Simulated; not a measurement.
According to DFT-PBEsol with PAW potentials, La in the hcp (Mg type) structure (P6_3/mmc) relaxes to a = 3.652 Å, c = 5.978 Å. La has 12 nearest neighbours from 3.65 Å (anticuboctahedral).

Electronic character: metallic (no gap). Gap from PBEsol with spin–orbit coupling: none (metallic).

An equation-of-state fit gives a bulk modulus of 26.3 GPa. The relaxed-ion elastic constants in GPa are C11 = 46.5, C12 = 10.8, C13 = 17.4, C33 = 52.1, C44 = 9.0. The elastic constants imply a Debye temperature near 143 K. The highest mode at Γ lies at 83 cm⁻¹.

The workflow started from an entry of the Crystallography Open Database (COD). Its sites differ from those of the usual phase in this space group: another stacking or structure type. The PBEsol relaxation kept the symmetry of its start; its stability against distortions is not shown here. As this level gives no gap, shear constants depend on the k-mesh and smearing (Fermi–Dirac, 0.1 eV here). As this level gives no gap, phonon frequencies hold no LO–TO term and depend on the k-mesh and smearing (Fermi–Dirac, 0.1 eV here). Axis ratios of metals converge slowly with the k-mesh, so a and c are less sure than the volume. Scalar-relativistic: spin–orbit coupling is off unless named, which matters more the heavier the elements.

Potentials: the earlier of the program's two PAW sets. The files were generated under PBE; for other functionals the program regenerates the frozen cores, and for LDA and PBEsol the local potential too.
